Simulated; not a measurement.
# Calculated with an electronic-structure code: RbRe, settings compared

The input file (plane waves):

```yaml
crystal:
  lattice:
    - [4.97076716, 0.0, 0.0]
    - [0.0, 4.97076716, 0.0]
    - [0.0, 0.0, 4.85118113]
  atoms:
    - { symbol: Re, position: [0.0, 0.0, 0.0], spin: 3.0 }
    - { symbol: Re, position: [0.5, 0.5, 0.0], spin: -3.0 }
    - { symbol: Rb, position: [0.0, 0.5, 0.3918] }
    - { symbol: Rb, position: [0.5, 0.0, 0.6082] }
kpoints:
  mp_grid: { grid: [4, 4, 4], shift: [0, 0, 0] }
magnetization:
  spin_polarized: true
scf:
  occupations: { method: fermi_dirac }
hamiltonian:
  pseudopotentials: { kind: paw }
  xc: r2scan
basis:
  ecutwfc: 500
output:
  forces: true
  stress: true
  eigenvalues: true
```

The command:

```bash
dft run input.yaml --threads 1 --pin off --max-ram 2560MiB --backend cpu --events-out ev --progress --plain --runs-dir out
```

Origin of the cell: a known structure type with other elements, at an estimated volume, so it need not be a known compound.

The smearing width isn't typed, so it takes its default of 0.1 eV.

Output of this run (shortened):

```
Pseudopotentials: kind: paw
Pseudopotential: Re, paw, valence charge 15, recommended cutoff 500 eV (meta_gga), Re.paw
Pseudopotential: Rb, paw, valence charge 9, recommended cutoff 500 eV (meta_gga), Rb.paw
Functional definition: r2SCAN
  exchange = r2scan_x(k0 = k0, k1 = k1, a1 = a1)
  correlation = r2scan_c
Crystal: 4 atoms, lattice volume = 119.866 Å³
Basis set: ecut = 500 eV, 3037 PW (Γ), exchange–correlation on 160×160×144 points (64 copies of the dense FFT grid, shifted against one another)
Bands: 33, of which v1, the nominal top of the filled ones, is band 24 counted from 1 (23 counted from 0)
Symmetry: 8 space group operations
Space group: P-4m2 (ITA 115), of the structure as read, at distance tolerance 4.9e-5 Å
[… 10 lines left out …]
Starting moments: Σ|m| = 6 μB on 2 of 4 sites
Starting magnetic order: antiferromagnet; an inversion exchanges its spin sublattices: spin-degenerate at every k-point
Functional: x = r2scan, c = r2scan; τ floored in thin density (d = 2e-4 eV/Å³)
SCF iter   1: F=—  HF=-28306.402220 eV  Δρ=2.00e-2  dr2=2.83e0  dr2_τ=3.48e-2  dr2_m=1.04e-1  M=0.000 μB ∫|m|=6.530 μB
SCF iter   2: F=—  HF=-28306.191011 eV  Δρ=1.49e-2  dr2=1.29e0  dr2_τ=7.29e-3  dr2_m=8.97e-2  M=0.000 μB ∫|m|=6.648 μB  defer=4  κ⁻¹=1.0e0(r=1)
SCF iter   3: F=—  HF=-28306.200404 eV  Δρ=8.28e-3  dr2=1.06e-1  dr2_τ=2.34e-3  dr2_m=4.76e-2  M=-0.000 μB ∫|m|=6.901 μB  defer=4  κ⁻¹=4.1e-2(r=2)
SCF iter   4: F=—  HF=-28306.400584 eV  Δρ=6.79e-3  dr2=5.57e-2  dr2_τ=1.46e-3  dr2_m=3.42e-2  M=0.000 μB ∫|m|=7.131 μB  defer=4
SCF iter   5: F=—  HF=-28306.466670 eV  Δρ=5.28e-3  dr2=4.03e-2  dr2_τ=7.78e-4  dr2_m=1.91e-2  M=0.000 μB ∫|m|=7.145 μB  defer=6  κ⁻¹=1.0e0(r=1)
[… 5 lines left out …]
SCF iter  11: F=—  HF=-28306.586655 eV  Δρ=5.60e-5  dr2=9.99e-6  dr2_τ=9.94e-8  dr2_m=1.32e-6  M=-0.000 μB ∫|m|=7.183 μB  defer=6  κ⁻¹=3.6e-5(r=7)
SCF iter  12: F=—  HF=-28306.586664 eV  Δρ=4.28e-5  dr2=5.22e-6  dr2_τ=7.52e-8  dr2_m=6.86e-7  M=0.000 μB ∫|m|=7.183 μB  defer=6  κ⁻¹=4.8e-6(r=8)
SCF iter  13: F=—  HF=-28306.586668 eV  Δρ=1.64e-5  dr2=7.73e-7  dr2_τ=9.66e-9  dr2_m=1.46e-7  M=-0.000 μB ∫|m|=7.185 μB  defer=6  κ⁻¹=1.6e-6(r=8)
SCF iter  14: F=—  HF=-28306.586669 eV  Δρ=1.22e-5  dr2=2.47e-7  dr2_τ=1.04e-8  dr2_m=7.43e-8  M=-0.000 μB ∫|m|=7.185 μB  defer=6  κ⁻¹=4.8e-6(r=8)
SCF iter  15: F=-28306.586669 eV  HF=-28306.586669 eV  Δρ=5.18e-6  dr2=8.25e-8  dr2_τ=2.20e-9  dr2_m=1.27e-8  M=0.000 μB ∫|m|=7.185 μB
SCF 1 converged in 15 iterations: F = -28306.586669 eV  dr2 = 8.25e-8
this state was not tested for a lower state beside it, because the mixer in use, unlike msr1, does not test its closes by its own steps (another_mixer; see scf.mixing.algorithm and scf.lower_state_search)
SCF converged after 15 iterations
Magnetization: 0.0000 μB (24.0000 up, 24.0000 down)
Absolute magnetization: 7.1843 μB (∫|ρ↑−ρ↓|, with the PAW one-centre terms)
Spin contamination: 3.1565 ħ² per cell (⟨S²⟩ above its minimum at these occupations)
Per-site moments (μB) at R_I (Å): [(2.984662, 1.290655), (-2.984662, 1.290655), (1.141e-8, 1.290655), (1.141e-8, 1.290655)]
Free energy (F): -28306.586669 eV
Harris-Foulkes:  -28306.586669 eV  (|F-HF|=6.12e-8)
Internal energy: -28306.466259 eV  (E = F + TS)
E sigma→0 (E₀):  -28306.526464 eV
Entropy (-TS):   -0.120410 eV (-30.102 meV/atom)
Fermi energy:    9.369259 eV
--- Per-component energies (eV) ---
  E_band       = -681.806814
  E_kinetic    = 1460.203321
  E_local      = -3951.152557  (includes V_loc(G=0)·N_el)
  E_nonlocal   = 460.903386
  E_hartree    = 1316.505724
  E_xc         = -1014.498028
  E_vxc        = -973.659757  (∫ρ·V_xc dr)
  E_paw        = -22652.887391  (= ΣΔE_a)
  E_vpaw       = -364.217600  (= ΣTr[D̂ρ^β])
  E_aug_tail   = -0.000075  (compensation charges beyond the density's cutoff)
  E_vtau       = 53.095250  (kinetic-family band-sum trace: ∫τ·v_τ [+ j·A + Jᵃ·Aᵃ] dr)
  E_ewald      = -3924.305044
  E_core_change = -1.235596  (= ΣΔE_core)
[… 3 lines left out …]
--- Forces (eV/Å), atoms counted from 1 ---
  atom   1  Re     0.000000     0.000000     0.000000
  atom   2  Re    -0.000000     0.000000     0.000000
  atom   3  Rb     0.000000     0.000000     1.633493
  atom   4  Rb    -0.000000     0.000000    -1.633493
  max |Σ_I F_I| component: 0.00e0 eV/Å
--- Stress (GPa, compression-positive) ---
       -1.656698       0.000000      -0.000000
        0.000000      -1.656698       0.000000
       -0.000000       0.000000       8.405133
  P = ⅓ Tr σ = 1.6972 GPa (16.972 kbar)
```

The same input was run again with these changes:

1. `hamiltonian.pseudopotentials` { kind: paw } → { kind: paw, source: jth }; `scf.occupations.method` fermi_dirac → gaussian; `scf.occupations.width` default → 0.01; `hamiltonian.xc` r2scan → b3lyp
2. `kpoints.mp_grid.grid` [4, 4, 4] → [2, 2, 2]
3. `scf.initial_density.chi_scale` default → 0.3; `hamiltonian.hubbard` default → { sites: [{ species: Re, l: d, u_eff: 5.0 }], double_counting: fll }

```
 run          end  SCF iterations  P (GPa)  max force component (eV/Å)  moment (μB)  ΔE(σ→0) (meV/atom)
base    converged              15     1.70                       1.633         0.00                   0
   1  cut by time             132        –                           –            –                   –
   2    converged              14     1.39                       1.537         0.00              -80.66
   3    converged             125     7.70                       1.929         0.00                   –
```

Energies are compared only where functional, datasets, charge and starting cell are the same.

Not properties of the system: run 2 (too coarse or loose: `kpoints.mp_grid.grid` = [2, 2, 2]).

Caveats of the base run: no spin-orbit coupling, though heavy elements are present; one start, so the magnetic state may not be the lowest; the k mesh is coarse if the cell is a metal.

The base run took 24 s on 1 thread of Intel(R) Xeon(R) 6975P-C (Granite Rapids) (shared host), peak memory 0.76 GiB, from the program's own first density.
